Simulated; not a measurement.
BN:
```yaml
crystal:
  lattice:
    - [1.24923, 0.72125, 3.29206]
    - [-1.24923, 0.72125, 3.29206]
    - [0.00000, -1.44249, 3.29206]
  atoms:
    - { symbol: B, position: [0.99967, 0.99967, 0.99967] }
    - { symbol: N, position: [0.33276, 0.33276, 0.33276] }
```

Relaxed with r²SCAN+D4. Special points in fractions of this cell's reciprocal vectors: Γ (0.000, 0.000, 0.000); T (0.500, 0.500, 0.500); H2 (0.801, 0.199, 0.500); H0 (0.500, -0.199, 0.199); L (0.500, 0.000, 0.000); S0 (0.349, -0.349, 0.000); S2 (0.651, 0.000, 0.349); F (0.500, 0.000, 0.500).

**Question.** List the band energies nearest the valence-band maximum at these points for r²SCAN+D4 (plane waves, PAW).

**Answer.** In eV from the valence-band maximum; about four levels below and three above (degenerate sets whole), none deeper than 8.9 eV; … stands for higher levels left out; points with the same levels are listed once.

| k | below | above |
|---|---|---|
| Γ | -4.25 -1.37 -1.37 | 5.64 … |
| T | -6.50 -1.39 -1.39 | 11.12 … |
| H2 | -8.29 -7.23 -0.50 | 5.40 13.10 … |
| L | -4.27 -0.63 | 5.90 10.64 … |
| S0 | -8.26 -7.44 -0.20 | 5.20 13.05 … |
| F | -4.35 -1.30 | 4.69 10.58 … |

Space group R3m. The first step of the workflow began from a Materials Project structure, measured or hypothetical; the Crystallography Open Database copy checked does not list it. It is rhombohedral BN, a layered polytype that differs in stacking from the usual hexagonal BN (space group No. 194). The cell was relaxed with r²SCAN+D4 under the symmetry of its start; whether a distortion lowers the energy is not shown.

Potentials: the later of the program's two PAW sets.
